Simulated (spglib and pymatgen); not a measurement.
NaCuO2 structure problem

Space group C2/m (No. 12); a = 6.3480 Å, b = 2.7363 Å, c = 6.0512 Å, α = 90.00°, β = 120.45°, γ = 90.00°

```json
[
 {"atom": "Na", "site": "2c", "symmetry": "2/m", "x": "0.5000", "y": "0.5000", "z": "0.5000"},
 {"atom": "Cu", "site": "2a", "symmetry": "2/m", "x": "0.0000", "y": "0.0000", "z": "0.0000"},
 {"atom": "O", "site": "4i", "symmetry": "m", "x": "0.0690", "y": "0.5000", "z": "0.2280"}
]
```

**Question.** Which lines does a powder of this crystal give with Cu Kα1 radiation (λ = 1.54056 Å)?

**Answer.** Simulated powder pattern, Cu Kα1, λ = 1.54056 Å (kinematic, ideal powder, no thermal factors, no anomalous dispersion; the 30 strongest lines at most, above 1 %, up to 2θ = 90°):

```tsv
2θ (°)	d (Å)	I/Imax (%)	hkl
16.98	5.217	91	(001)
28.10	3.173	61	(-2 0 1)
32.70	2.736	100	(200)
33.32	2.687	45	(-2 0 2)
34.35	2.608	25	(002)
36.69	2.447	44	(110)
36.83	2.438	7.8	(-1 1 1)
44.26	2.045	18	(111)
44.62	2.029	84	(-1 1 2)
55.72	1.648	26	(-3 1 2)
57.10	1.612	41	(112)
57.60	1.599	12	(-1 1 3)
58.09	1.587	15	(-4 0 2)
60.10	1.538	5.8	(202)
60.60	1.527	5.9	(-4 0 1)
60.99	1.518	17	(310)
61.26	1.512	10	(-2 0 4)
61.86	1.499	11	(-3 1 3)
68.53	1.368	17	(020)+(400)
69.98	1.343	4.1	(-4 0 4)
71.65	1.316	6.4	(311)
72.40	1.304	8.4	(004)
72.98	1.295	12	(-3 1 4)
74.17	1.277	7.3	(-1 1 4)
75.63	1.256	5.1	(-2 2 1)
78.02	1.224	12	(220)
78.37	1.219	6.7	(-2 2 2)
78.95	1.212	4.5	(022)
84.39	1.147	4.4	(-5 1 2)
86.69	1.122	8.3	(312)
```

Coordinates from mp-4541 of the Materials Project (computed, not measured). By spglib and pymatgen, symprec 0.01 Å.
